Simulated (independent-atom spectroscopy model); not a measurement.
**Cr₃P₂O₈: core-loss edges**

Material: Cr₃P₂O₈, density 3.535 g/cm³ (from a DFT-relaxed cell). Simulated for a thin specimen: atoms × partial cross section (first Born approximation, Dirac-Hartree-Slater continuum), single scattering, no white lines or giant resonances. The tabulated P 2p energy lies about 5 eV above that of elemental phosphorus, near the values of phosphates. Listed are K, p, d and f edges from 35 to 3200 eV; where a pair is split by more than 0.35 of the window only the lower edge is given, and overlap of windows is ignored.

Input settings:

```yaml
task: "eels"
elements: ["Cr", "P", "O"]
counts: [3, 2, 8]
density: 3.535   # g/cm^3
beam_energy: 100   # keV
collection_angle: 20   # mrad
window: 100   # eV
```

Conditions: 100 keV beam, collection semi-angle 20 mrad, window 100 eV.

```
edge (eV)  assignment  relative intensity  cross section (b)
       42     Cr M2,3               100.0             103000
      135      P L2,3                59.5              92000
      532         O K                 5.5               2110
      574     Cr L2,3                 6.1               6250
     2146         P K               0.035               54.2
```
